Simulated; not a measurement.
Question: Name crystals whose computed values (DFT-PBE with PAW potentials) fall in these windows: highest Γ mode, no LO–TO term (cm⁻¹) 340 to 470; G_Hill (GPa) 37 to 53; B₀ by P(V) fit (GPa) 54 to 70.

Answer: 

```tsv
crystal	highest Γ mode, no LO–TO term (cm⁻¹)	G_Hill (GPa)	B₀ by P(V) fit (GPa)
CaSi2, R-3m (Ca on 3a, Si on 6c)	411	46.4	61.7
```
Others may fit too.

Standing as an ambient phase not checked: CaSi2, R-3m (Ca on 3a, Si on 6c). The cell was relaxed under the symmetry of its start.

Potentials: the later of the program's two PAW sets.
